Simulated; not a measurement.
# ⁹³Nb nuclear quadrupole resonance in Ca₂Nb₂O₆F

Cell: a structure deposited in the COD whose atoms were relaxed with PBE, the cell held.

Space group Fd-3m:1 (No. 227); a = 10.4440 Å.

```
site  Wyckoff  site symmetry       x       y       z
  Ca      16c           .-3m  0.6250  0.6250  0.1250
  Nb      16d           .-3m  0.1250  0.1250  0.6250
   O      48f           2.mm  0.2039  0.5000  0.0000
   F       8a           -43m  0.5000  0.5000  0.0000
```

One atom of each set is listed; the run and its k-mesh use a cell of 22 atoms with edges of 7.39, 7.39, 7.39 Å.

The numbers come from a DFT calculation (PBE, plane waves and PAW, scalar-relativistic, 420 eV cutoff, Γ-centred 6×6×6 k-points, Fermi–Dirac smearing 0.05 eV).

⁹³Nb: I = 9/2, Q = -320.0 mb (year-2017 value). Static lattice, zero field.

Problem. The simulated lines lie at 2.99, 5.98, 8.97, 12.0 MHz. What are |C_Q|, η and |V_zz| at Nb?

Solution. For I = 9/2 and η = 0 the lines are |C_Q|/24 times 1, 2, 3 and 4; η shifts the lowest up most. Here |C_Q| = 71.8 MHz, η = 0.00 and |V_zz| = 9.27 × 10²¹ V/m². The calculation gives V_zz positive; the lines don't show the sign. The site has 6 O at 2.02 Å.

An axis of threefold or higher order runs through Nb, so V_zz lies along it and η is zero.

The run finds no gap above 0.1 eV (a metal, or nearly one), so the gradients can move by 10 % or more with the k-mesh. Without spin–orbit coupling (the program notes it for Nb) the gradients can shift by some per cent, and by up to a factor of two, as the program warns. Semilocal functionals can leave a metal where correlation in the d or f shell opens a gap in the real compound, and that would change the values at and beside Nb.

Run time: the run behind this (22 atoms in its input) took 2.2 min of wall time on 2 threads of Intel Xeon at 2.5 GHz (Skylake/Cascade Lake), with a peak memory of 0.99 GiB. The command was `dft run input.yaml --threads 2 --pin off --max-ram 5120MiB --backend cpu --events-out ev --progress --plain --runs-dir out`. The host was shared, and the program was a development build.
